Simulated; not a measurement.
Question: Each is relaxed and computed with PBEsol in a plane-wave PAW code. Which is the only one with a gap?
(A) SiBi2O5, Cmc2_1 (Pearson symbol oS32)
(B) ZrSi, Cmcm (Zr on 4c, Si on 4c)
(C) SiRh, Pnma (Si on 4c, Rh on 4c)
(D) FeSi2, P4/mmm (Fe on 1a, Si on 2h)

Answer: A, SiBi2O5, Cmc2_1 (Pearson symbol oS32). SiBi2O5: gap 2.70 eV; SiRh: metal; ZrSi: metal; FeSi2: metal. Standing as an ambient phase not checked: SiBi2O5, Cmc2_1 (Pearson symbol oS32); SiRh, Pnma (Si on 4c, Rh on 4c); ZrSi, Cmcm (Zr on 4c, Si on 4c); FeSi2, P4/mmm (Fe on 1a, Si on 2h). All cells were relaxed under the symmetry of their starts (and spin orders); stability against distortions was not tested throughout. Rows with no word on spin ran without spin polarisation. Spin–orbit coupling is left out wherever it is not named.

Potentials: the later of the program's two PAW sets.
